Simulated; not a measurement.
Input file for the program:

Input:
```yaml
crystal:
  lattice:
    - [0.0, 4.4637443835, 4.4637443835]
    - [4.4637443835, 0.0, 4.4637443835]
    - [4.4637443835, 4.4637443835, 0.0]
  atoms:
    - { symbol: In, position: [0.125, 0.125, 0.125] }
    - { symbol: In, position: [0.625, 0.125, 0.125] }
    - { symbol: In, position: [0.125, 0.625, 0.125] }
    - { symbol: In, position: [0.125, 0.125, 0.625] }
    - { symbol: Zn, position: [0.75, 0.75, 0.75] }
    - { symbol: Zn, position: [0.5, 0.5, 0.5] }
    - { symbol: O, position: [0.3690110358, 0.3690110358, 0.3690110358] }
    - { symbol: O, position: [0.8929668926, 0.3690110358, 0.3690110358] }
    - { symbol: O, position: [0.3690110358, 0.8929668926, 0.3690110358] }
    - { symbol: O, position: [0.3690110358, 0.3690110358, 0.8929668926] }
    - { symbol: O, position: [0.8809889642, 0.8809889642, 0.8809889642] }
    - { symbol: O, position: [0.3570331074, 0.8809889642, 0.8809889642] }
    - { symbol: O, position: [0.8809889642, 0.3570331074, 0.8809889642] }
    - { symbol: O, position: [0.8809889642, 0.8809889642, 0.3570331074] }
kpoints:
  mp_grid: { grid: [6, 6, 6] }
hamiltonian:
  xc: r2scan
  pseudopotentials: { paw: { folder: ./paw }, kind: paw }
scf:
  occupations: { method: gaussian, width: 0.01 }
relax:
  f_tol: 0.002
  max_steps: 60
  cell: { stress_tol: 0.015 }
output: { eigenvalues: true }
```

Output (shortened):

```
Pseudopotential: In, paw, valence charge 13
Pseudopotential: Zn, paw, valence charge 12
Pseudopotential: O, paw, valence charge 6
Functional definition: r2SCAN
Crystal: 14 atoms, lattice volume = 177.880 Å³
Basis set: ecut = 500 eV, 4573 PW (Γ), exchange–correlation on 192×192×192 points (64 copies of the dense FFT grid, shifted against one another)
Bands: 76, of which v1, the nominal top of the filled ones, is band 62 counted from 1 (61 counted from 0)
Symmetry: 48 space group operations
Space group: Fd-3m (ITA 227), of the structure as read, at distance tolerance 5.6e-5 Å
k-points: 16 of 216
SCF iter   1: F=—  HF=-33652.854633 eV  |F-HF|=—  |Δ(HF+E_count)|=         —  Δρ=8.79e-2  dr2=8.49e0  dr2_τ=5.25e-1  ethr=3.10e-3  ⟨swp⟩=6.1  Hψ=4703  notcnv=0  defer=3
preconditioner: auto → Resta (q_TF=auto, 2.569 Å⁻¹)
SCF iter   2: F=—  HF=-33651.425376 eV  |F-HF|=—  |Δ(HF+E_count)|=    1.43e0  Δρ=3.58e-2  dr2=1.65e0  dr2_τ=6.60e-2  ethr=3.10e-3  ⟨swp⟩=3.4  Hψ=2529  notcnv=0  defer=107
SCF iter   3: F=—  HF=-33651.362109 eV  |F-HF|=—  |Δ(HF+E_count)|=   6.33e-2  Δρ=1.68e-2  dr2=3.42e-1  dr2_τ=1.18e-2  ethr=1.33e-3  ⟨swp⟩=2.4  Hψ=2076  notcnv=0  defer=107
SCF iter   4: F=—  HF=-33651.286210 eV  |F-HF|=—  |Δ(HF+E_count)|=   7.59e-2  Δρ=5.84e-3  dr2=3.67e-2  dr2_τ=1.38e-3  ethr=2.76e-4  ⟨swp⟩=2.9  Hψ=1813  notcnv=0  defer=107
SCF iter   5: F=—  HF=-33651.298256 eV  |F-HF|=—  |Δ(HF+E_count)|=   1.20e-2  Δρ=1.48e-3  dr2=2.28e-3  dr2_τ=2.98e-4  ethr=2.96e-5  ⟨swp⟩=3.1  Hψ=2121  notcnv=0  defer=105
SCF iter   6: F=—  HF=-33651.298516 eV  |F-HF|=—  |Δ(HF+E_count)|=   2.61e-4  Δρ=5.87e-4  dr2=3.94e-4  dr2_τ=2.52e-5  ethr=1.84e-6  ⟨swp⟩=2.0  Hψ=1886  notcnv=0  defer=105
SCF iter   7: F=—  HF=-33651.298622 eV  |F-HF|=—  |Δ(HF+E_count)|=   1.06e-4  Δρ=3.00e-4  dr2=1.13e-4  dr2_τ=9.14e-6  ethr=3.18e-7  ⟨swp⟩=2.0  Hψ=2113  notcnv=0  defer=105
SCF iter   8: F=—  HF=-33651.298622 eV  |F-HF|=—  |Δ(HF+E_count)|=   2.33e-7  Δρ=7.97e-5  dr2=5.10e-6  dr2_τ=1.16e-7  ethr=9.14e-8  ⟨swp⟩=2.0  Hψ=1655  notcnv=0  defer=105
SCF iter  10: F=-33651.298502 eV  HF=-33651.298502 eV  |F-HF|=2.92e-9  |Δ(HF+E_count)|=   1.08e-7  Δρ=2.77e-6  dr2=1.14e-8  dr2_τ=4.52e-10  ethr=8.06e-11  ⟨swp⟩=12.2  Hψ=5853  notcnv=0
SCF 1 converged in 10 iterations: F = -33651.298502 eV  dr2 = 1.14e-8
relax step   1: F+E_penalty+E_count = -33651.29850171 eV  Δ(F+E_penalty+E_count) = +0.000e0 eV  max|allowed force component| = 2.829e-4 eV/Å  Δτ_max = 0.0000 Å  P = -0.014 GPa  Ω = 177.880 Å³  (10 SCF iters, dr2 threshold 1.00e-7 eV, accepted)
Crystal: 14 atoms, lattice volume = 177.880 Å³
iter 1 solved again at ethr=1.47e-7 eV; its pass at ethr=3.10e-3 eV (dr2=1.82e-4 eV) is discarded
SCF iter   1: F=—  HF=-33651.298627 eV  |F-HF|=—  |Δ(HF+E_count)|=         —  Δρ=3.06e-6  dr2=1.20e-8  dr2_τ=5.84e-10  ethr=1.47e-7  ⟨swp⟩=3.8  Hψ=8666  notcnv=0
preconditioner: auto → Resta (q_TF=auto, 2.569 Å⁻¹)
SCF iter   2: F=—  HF=-33651.298502 eV  |F-HF|=—  |Δ(HF+E_count)|=   1.26e-4  Δρ=2.36e-6  dr2=8.30e-9  dr2_τ=3.21e-10  ethr=9.69e-12  ⟨swp⟩=3.1  Hψ=2712  notcnv=0
SCF iter   3: F=—  HF=-33651.298502 eV  |F-HF|=—  |Δ(HF+E_count)|=   1.38e-9  Δρ=1.18e-6  dr2=1.94e-9  dr2_τ=2.37e-10  ethr=6.69e-12  ⟨swp⟩=2.1  Hψ=1781  notcnv=0
SCF iter   4: F=—  HF=-33651.298502 eV  |F-HF|=—  |Δ(HF+E_count)|=  2.91e-11  Δρ=4.11e-7  dr2=2.27e-10  dr2_τ=1.52e-11  ethr=1.57e-12  ⟨swp⟩=2.1  Hψ=1650  notcnv=0
SCF iter   5: F=—  HF=-33651.298502 eV  |F-HF|=—  |Δ(HF+E_count)|=  1.09e-10  Δρ=2.26e-7  dr2=5.67e-11  dr2_τ=7.90e-13  ethr=1.00e-12  ⟨swp⟩=1.0  Hψ=1216  notcnv=0
SCF iter   6: F=—  HF=-33651.298502 eV  |F-HF|=—  |Δ(HF+E_count)|=  2.91e-11  Δρ=1.83e-7  dr2=3.13e-11  dr2_τ=9.35e-13  ethr=1.00e-12  ⟨swp⟩=2.0  Hψ=1341  notcnv=0
SCF iter   7: F=-33651.298502 eV  HF=-33651.298502 eV  |F-HF|=7.28e-12  |Δ(HF+E_count)|=  3.64e-11  Δρ=2.62e-8  dr2=6.31e-13  dr2_τ=4.94e-14  ethr=1.00e-12  ⟨swp⟩=5.0  Hψ=5423  notcnv=0
SCF 2 converged in 7 iterations: F = -33651.298502 eV  dr2 = 6.31e-13
relax step   2: F+E_penalty+E_count = -33651.29850171 eV  Δ(F+E_penalty+E_count) = -2.321e-9 eV  max|allowed force component| = 2.795e-4 eV/Å  Δτ_max = 0.0000 Å  P = -0.014 GPa  Ω = 177.880 Å³  stress off target by 1.42e-2 GPa  SCF on the basis re-selected at …
basis re-selected at this cell: Δ(F+E_penalty+E_count) = -2.321e-9 eV, ΔP =  0.000 GPa vs the last step
the relaxation is at rest under the 48 symmetry operations that the run kept from its start: a minimum is not shown …
SCF converged after 7 iterations
Free energy (F): -33651.298502 eV
Harris-Foulkes:  -33651.298502 eV  (|F-HF|=7.28e-12)
Internal energy: -33651.298502 eV  (E = F + TS)
E sigma→0 (E₀):  -33651.298502 eV
Fermi energy:    8.627270 eV
--- Per-component energies (eV) ---
  E_band       = -12.306939
  E_kinetic    = 2529.050413
  E_local      = -10324.876963  (includes V_loc(G=0)·N_el)
  E_nonlocal   = 3400.757601
  E_hartree    = 4002.055863
  E_xc         = -1225.689164
  E_vxc        = -1285.891633  (∫ρ·V_xc dr)
  E_paw        = -22118.716490  (= ΣΔE_a)
  E_vpaw       = -2416.802398  (= ΣTr[D̂ρ^β])
  E_aug_tail   = 0.002159  (compensation charges beyond the density's cutoff)
  E_vtau       = 81.342164  (kinetic-family band-sum trace: ∫τ·v_τ [+ j·A + Jᵃ·Aᵃ] dr)
  E_ewald      = -9917.123356
  E_core_change = 3.241436  (= ΣΔE_core)
  E_smearing   =  0.000000  (= −TS)
  E_closure    = 0.000000  (closes the sum)
  Σ components = -33651.298502   (vs F -33651.298502, Δ=0.00e0)
  [band-id]    e_kinetic+e_local+e_nonlocal+2·e_hartree+e_vxc+e_vpaw+e_augmentation_tail+e_vtau = -12.306931   (vs E_band -12.306939, Δ=7.82e-6)
--- Forces (eV/Å), atoms counted from 1 ---
  atom   1  In     0.00000000     0.00000000     0.00000000
  atom   2  In     0.00000000     0.00000000     0.00000000
  atom   3  In     0.00000000     0.00000000     0.00000000
  atom   4  In     0.00000000     0.00000000     0.00000000
  atom   5  Zn     0.00000000     0.00000000     0.00000000
  atom   6  Zn     0.00000000     0.00000000     0.00000000
  atom   7  O     -0.00027947    -0.00027947    -0.00027947
  atom   8  O     -0.00027947     0.00027947     0.00027947
  atom   9  O      0.00027947    -0.00027947     0.00027947
  atom  10  O      0.00027947     0.00027947    -0.00027947
  atom  11  O      0.00027947     0.00027947     0.00027947
  atom  12  O      0.00027947    -0.00027947    -0.00027947
  atom  13  O     -0.00027947     0.00027947    -0.00027947
  atom  14  O     -0.00027947    -0.00027947     0.00027947
  max |Σ_I F_I| component: 1.72e-17 eV/Å
--- Stress (GPa, compression-positive) ---
       -0.014204       0.000000       0.000000
        0.000000      -0.014204       0.000000
        0.000000       0.000000      -0.014204
  P = ⅓ Tr σ = -0.0142 GPa (-0.142 kbar)
--- Band table (eV; the first three rows and the last of 16) ---
  k-point 0: bands = ["-10.9117", "-10.2679", "-10.2679", "-10.2679", "-9.9342", "-9.7809", "-9.7809", "-9.7809", "-5.3269", "-5.1653", "-5.1653", "-4.9179", "-4.9179", "-4.9179", "-4.8301", "-4.8301", "-4.8301", "-4.6789", "-4.6789", "-4.6549", "-4.6549", …
  k-point 1: bands = ["-10.8567", "-10.2762", "-10.2441", "-10.2441", "-9.9687", "-9.8115", "-9.8115", "-9.8090", "-5.2933", "-5.1370", "-5.1370", "-4.9117", "-4.9013", "-4.9013", "-4.8309", "-4.7991", "-4.7991", "-4.6859", "-4.6688", "-4.6688", "-4.6556", …
  k-point 2: bands = ["-10.7120", "-10.2901", "-10.1831", "-10.1831", "-10.1157", "-9.8862", "-9.8862", "-9.8240", "-5.2130", "-5.0844", "-5.0844", "-4.8954", "-4.8439", "-4.8439", "-4.8327", "-4.7670", "-4.7493", "-4.7493", "-4.6619", "-4.6619", "-4.6216", …
  k-point 15: bands = ["-10.3900", "-10.3900", "-10.1751", "-10.1751", "-10.0367", "-10.0367", "-9.9698", "-9.9698", "-5.0247", "-5.0247", "-4.9469", "-4.9469", "-4.9052", "-4.9052", "-4.7461", "-4.7461", "-4.7199", "-4.7199", "-4.6701", "-4.6701", "-4.6280", …
--- Relaxed structure (1 steps of the walk, 1 accepted, 1 SCFs on fresh bases) ---
  F+E_penalty+E_count = -33651.29850171 eV   max|allowed force component| = 2.795e-4 eV/Å   (the final SCF, on the basis selected at the relaxed cell)
  cell:  # Å, volume = 177.8803 Å³
    - [0.0, 4.4637443835, 4.4637443835]
    - [4.4637443835, 0.0, 4.4637443835]
    - [4.4637443835, 4.4637443835, 0.0]
  atoms:
    - { symbol: In, position: [0.125, 0.125, 0.125] }
    - { symbol: In, position: [0.625, 0.125, 0.125] }
    - { symbol: In, position: [0.125, 0.625, 0.125] }
    - { symbol: In, position: [0.125, 0.125, 0.625] }
    - { symbol: Zn, position: [0.75, 0.75, 0.75] }
    - { symbol: Zn, position: [0.5, 0.5, 0.5] }
    - { symbol: O, position: [0.3690110358, 0.3690110358, 0.3690110358] }
    - { symbol: O, position: [0.8929668925999998, 0.3690110358, 0.36901103580000005] }
    - { symbol: O, position: [0.3690110358, 0.8929668925999998, 0.36901103580000005] }
    - { symbol: O, position: [0.3690110358, 0.3690110358, 0.8929668925999998] }
    - { symbol: O, position: [0.8809889642, 0.8809889642, 0.8809889642] }
    - { symbol: O, position: [0.35703310739999994, 0.8809889642, 0.8809889642000001] }
    - { symbol: O, position: [0.8809889642, 0.35703310739999994, 0.8809889642000001] }
    - { symbol: O, position: [0.8809889642, 0.8809889642, 0.35703310739999994] }
```

Cost: very roughly 70 core-seconds on shared cores.

A made-up cell: these elements were put on the sites of a structure type; the Crystallography Open Database copy checked does not list it. Its standing as an ambient phase is unchecked. Symmetry was held in the r²SCAN relaxation; whether a distortion lowers the energy is not shown. Spin–orbit coupling is left out wherever it is not named.

Potentials: the earlier of the program's two PAW sets. The files were generated under PBE; for other functionals the program regenerates the frozen cores, and for LDA and PBEsol the local potential too.

The program is a plane-wave DFT code.
